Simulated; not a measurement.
An input:

Input:
```yaml
crystal:
  lattice:
    - [-3.8187665028, 3.8187665028, 2.9034684388]
    - [3.8187665028, -3.8187665028, 2.9034684388]
    - [3.8187665028, 3.8187665028, -2.9034684388]
  atoms:
    - { symbol: Ge, position: [0.2791852529, 0.7087107946, 0.0] }
    - { symbol: Ge, position: [0.2791852529, 0.2791852529, 0.5704744583] }
    - { symbol: Ge, position: [0.7087107946, 0.2791852529, 0.0] }
    - { symbol: Ge, position: [0.7087107946, 0.7087107946, 0.4295255417] }
    - { symbol: Ge, position: [0.0792672367, 0.5792672367, 0.5] }
    - { symbol: Ge, position: [0.5792672367, 0.0792672367, 0.5] }
    - { symbol: Ge, position: [0.1007553467, 0.1007553467, 0.0] }
    - { symbol: Co, position: [0.82062353, 0.5788033177, 0.7581797877] }
    - { symbol: Co, position: [0.0624437424, 0.82062353, 0.2418202123] }
    - { symbol: Co, position: [0.82062353, 0.0624437424, 0.2418202123] }
    - { symbol: Co, position: [0.5788033177, 0.82062353, 0.7581797877] }
    - { symbol: Co, position: [0.4963939649, 0.4963939649, 0.0] }
kpoints:
  mp_grid: { grid: [9, 9, 9] }
  band_path:
    path:
      - [[0.0, 0.0, 0.0], [0.0, 0.0, 0.5], [-0.5, 0.5, 0.5], [0.0, 0.0, 0.0], [0.394520022, 0.394520022, -0.394520022]]  # Γ-X-M-Γ-Z
      - [[-0.394520022, 0.605479978, 0.394520022], [-0.5, 0.5, 0.5]]  # Z_0-M
      - [[0.0, 0.0, 0.5], [0.25, 0.25, 0.25], [0.0, 0.5, 0.0], [0.0, 0.0, 0.0]]  # X-P-N-Γ
    npoints: 14
basis: { xc_grid: 2 }
hamiltonian:
  xc: pbe
  pseudopotentials: { paw: { folder: ./paw }, kind: paw }
scf:
  n_extra_bands: 24
  convergence: { dr2_threshold: 0.0000000001 }
  occupations: { method: gaussian, width: 0.05 }
checkpoint: { write: metal.run }
output:
  forces: true
  stress: true
  eigenvalues: true
  cutoff_correction: 700 eV
  dos:
    e_range: [-15.0, 12.0]
    de: 0.05
    nscf_kmesh: { grid: [14, 14, 14] }
    projected: { site_lists: { cell: [Co, Ge] } }
```

### Question
How many symmetry operations and irreducible k-points will the run report?

### Answer
8 operations, 75 of 729 k-points.

### Question
With a cutoff of 420 eV, how many plane waves at Γ?

### Answer
3317.

It took roughly 11 core-minutes on shared server cores.

Space group I4mm. The start of the workflow was typed in or built on a structure type; neither database checked (COD, Materials Project) lists it. Its standing as an ambient phase is unchecked. Symmetry was held in the PBE relaxation; its stability against distortions is not shown here. The run is not spin-polarised.

Potentials: the earlier of the program's two PAW sets.

The program is a plane-wave DFT code.
